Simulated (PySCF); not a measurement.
## C4H6BF (SMILES FB1C=CCC1): values from several kinds of calculation

**Molecular properties.** Dipole moment: 2.16 D (M06-2X/def2-TZVP, PySCF) [1]. Dipole moment: 2.06 D (PBE/def2-TZVP, PySCF) [1]. Highest occupied level: -9.08 eV (M06-2X/def2-TZVP, PySCF) [1]. Highest occupied level: -6.79 eV (PBE/def2-TZVP, PySCF) [1]. Mean static polarisability: 56.3 bohr³ (M06-2X/def2-TZVP, PySCF) [1]. Mean static polarisability: 59.1 bohr³ (PBE/def2-TZVP, PySCF) [1]. Orbital gap: 8.94 eV (M06-2X/def2-TZVP, PySCF) [1]. Orbital gap: 4.78 eV (PBE/def2-TZVP, PySCF) [1].

[1] gas phase, geometry TPSSh-D3(BJ)/def2-SVP.

Levels differ between rows, so values are not all on one footing.
